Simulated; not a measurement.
TaNO:
```
TaNO
1.0
    4.97142     0.00000     0.00000
    0.00000     5.03484     0.00000
   -0.86818     0.00000     5.11293
Ta N O
4 4 4
Direct
  0.29302   0.45473   0.71610
  0.70698   0.54527   0.28390
  0.70698   0.95473   0.78390
  0.29302   0.04527   0.21610
  0.44435   0.74401   0.97887
  0.55565   0.25599   0.02113
  0.55565   0.24401   0.52113
  0.44435   0.75599   0.47887
  0.06217   0.32583   0.34691
  0.93783   0.67417   0.65309
  0.93783   0.82583   0.15309
  0.06217   0.17417   0.84691
```

Tensor components refer to the Cartesian frame of this cell.

**Question.** Give the high-frequency dielectric tensor and the Born effective charge tensors of the independent atoms from DFPT, r²SCAN in a plane-wave PAW code.

**Answer.** 
ε∞:
```
 7.14   0.00  -0.11
 0.00   8.70   0.00
-0.11   0.00   7.85
```
Z* of atom 1 (Ta), rows: field, columns: displacement, in e:
```
 6.08   0.51  -0.05
 0.31   7.05  -0.03
-0.03  -0.40   5.96
```
Z* of atom 5 (N), rows: field, columns: displacement, in e:
```
-2.40  -0.20   0.27
-0.46  -4.16  -0.40
 0.29  -0.64  -3.79
```
Z* of atom 9 (O), rows: field, columns: displacement, in e:
```
-3.67   1.50  -0.22
 1.56  -2.89  -0.79
-0.26  -0.67  -2.17
```

Static charges for comparison (Bader): Ta1 +2.84, N5 -1.58, O9 -1.26 e. Born charges measure polarisation by displacement and can exceed these by far.

Space group P2_1/c. The first step of the workflow began from a Materials Project structure, measured or hypothetical; the Crystallography Open Database files this formula in space group No. 14, but the cells were not matched. Its standing as an ambient phase is unchecked. Symmetry was held in the r²SCAN relaxation; whether a distortion lowers the energy is not shown. The run is not spin-polarised. Scalar-relativistic: spin–orbit coupling is off unless named, which matters more the heavier the elements.

Potentials: the later of the program's two PAW sets.
